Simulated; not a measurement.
An input:

Input:
```yaml
crystal:
  lattice:
    - [-3.2365988107, 3.2365988107, 2.6183971128]
    - [3.2365988107, -3.2365988107, 2.6183971128]
    - [3.2365988107, 3.2365988107, -2.6183971128]
  atoms:
    - { symbol: Zr, position: [0.6640792575, 0.1640792575, 0.828158515] }
    - { symbol: Zr, position: [0.3359207425, 0.8359207425, 0.171841485] }
    - { symbol: Zr, position: [0.1640792575, 0.3359207425, 0.5] }
    - { symbol: Zr, position: [0.8359207425, 0.6640792575, 0.5] }
    - { symbol: Ni, position: [0.25, 0.25, 0.0] }
    - { symbol: Ni, position: [0.75, 0.75, 0.0] }
kpoints:
  mp_grid: { grid: [10, 10, 10] }
hamiltonian:
  xc: r2scan
  pseudopotentials: { kind: paw }
scf:
  occupations: { method: gaussian, width: 0.1 }
relax:
  f_tol: 0.01
  max_steps: 60
  cell: { stress_tol: 0.015 }
output: { eigenvalues: true }
```

**Question.** How many symmetry operations and irreducible k-points will the run report?

**Answer.** 16 operations, 102 of 1000 k-points.

**Question.** With a cutoff of 500 eV, how many plane waves at Γ?

**Answer.** 2829.

It took around 3 core-minutes (rough) on shared server cores.

Space group I4/mcm. The workflow started from a Materials Project entry (that database holds measured and hypothetical structures alike); the Crystallography Open Database files this formula in space group No. 140, but the cells were not matched. Whether it is the stable phase at ambient conditions was not checked. The r²SCAN relaxation kept the symmetry of its start; whether a distortion lowers the energy is not shown. No spin polarisation was allowed.

Potentials: the later of the program's two PAW sets.

The program is a plane-wave DFT code.
